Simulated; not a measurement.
## Data sheet: SrCd2P2 (DFT)

SrCd$_{2}$P$_{2}$:
```
SrCd2P2
1.0
    4.30908     0.00000     0.00000
   -2.15454     3.73177     0.00000
    0.00000     0.00000     7.18483
Sr Cd P
1 2 2
Direct
  0.00000   0.00000   0.00000
  0.33333   0.66667   0.63517
  0.66667   0.33333   0.36483
  0.66667   0.33333   0.74745
  0.33333   0.66667   0.25255
```

Space group P-3m1 (No. 164); conventional cell a = b = 4.3091 Å, c = 7.1848 Å, α = β = 90.00°, γ = 120.00°.

Method: DFT-PBEsol with PAW potentials. The cell and atoms are relaxed at this level. Other levels are named where they apply.

### Cell and energy

```
Property                                                            Result
-----------------------------------------------------  -------------------
Volume per atom                                                   23.11 Å³
Density                                                         5.38 g/cm³
Formation energy from the elements (no fitted shifts)  -60 kJ/mol of atoms
```

### Electronic structure

```
Quantity                                                                            Result
------------------------------------------------  ----------------------------------------
Band gap                                                                  0.78 eV (direct)
Valence-band maximum                                                                  at Γ
Conduction-band minimum                                                               at Γ
Electron effective mass                           0.080, 0.080, 0.13 mₑ (principal values)
Electron effective mass with spin–orbit coupling  0.079, 0.079, 0.13 mₑ (principal values)
Hole effective mass, band 1 of 2 at the edge               0.47 along x, 0.64 along z (mₑ)
Hole effective mass, band 2 of 2 at the edge              0.066 along x, 0.64 along z (mₑ)
Hole effective mass with spin–orbit coupling        0.12, 0.12, 0.64 mₑ (principal values)
HSE06 gap on the PBEsol cell                                                       1.64 eV
Gap with spin–orbit coupling                                                       0.76 eV
```

### Mechanics

```
Quantity                               Value
----------------------------------  --------
Bulk modulus (Birch–Murnaghan fit)  60.0 GPa
Pressure derivative B′                   4.4
```

### Dielectric response

```
Property                                                          Value
----------------------------------------  -----------------------------
Electronic dielectric constant ε∞ (DFPT)      12.1 (xx = yy), 11.0 (zz)
Born charges (a third of the trace)       Sr +2.69, Cd +1.92, P -3.27 e
```

### Charges

```
Quantity                              Result
-------------  -----------------------------
Bader charges  Sr +1.37, Cd +0.44, P -1.13 e
```

The workflow started from a Materials Project entry (that database holds measured and hypothetical structures alike); the Crystallography Open Database copy checked does not list it. Whether it is the stable phase at ambient conditions was not checked. The cell was relaxed with PBEsol under the symmetry of its start; whether a distortion lowers the energy is not shown. The references are the lowest solids computed at this level, not always the standard phases. Scalar-relativistic: spin–orbit coupling is off unless named, which matters more the heavier the elements.

Potentials: the later of the program's two PAW sets.
